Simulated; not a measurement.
**How the vibrations of Ta₃Ru change with volume**

Computed with an electronic-structure code, DFT PBEsol, scalar-relativistic, plane waves, PAW. Plane waves to 420 eV; Γ-centred k mesh 12×12×12; Fermi-Dirac smearing of 0.15 eV. No spin polarisation. Phonons by linear response, acoustic sum rule imposed.

Relaxed structure:
```
Ta Ru
1.0
     0.00000    3.19786    3.19786
     3.19786    0.00000    3.19786
     3.19786    3.19786    0.00000
Ta Ru
3 1
Direct
  0.25000 0.25000 0.25000
  0.75000 0.75000 0.75000
  0.50000 0.50000 0.50000
  0.00000 0.00000 0.00000
```

In a metal, frequencies depend on the k mesh and the smearing, soft modes most. Spin–orbit coupling is left out, which can shift energies with elements as heavy as these.


**Question.** Give the optical frequencies at Γ (cm⁻¹) at the three volumes and the mode Grüneisen parameters.

**Answer.**
```
0.98 V    V  1.02 V     γ  degeneracy
   166  160     154  1.91           3
   192  184     176  2.16           3
   196  189     183  1.69           3
```

**Question.** What pressures hold the two strained cells, and what bulk modulus follows?

**Answer.** 5.07 GPa at 0.98 V and -4.58 GPa at 1.02 V, so B = −dP/d ln V ≈ 241 GPa.

Wall-clock times, where recorded: PBEsol single point (2 runs, 4 atoms), 8.5 to 8.8 s each; PBEsol cell relaxation (4 atoms), 29 s; PBEsol phonon run (3 runs), 81 s to 3 min each. They ran on one thread of various AMD EPYC, Arm Neoverse and Intel Xeon processors. This isn't a like-for-like benchmark. The hosts were shared, so the times are rough. The program was a development build.
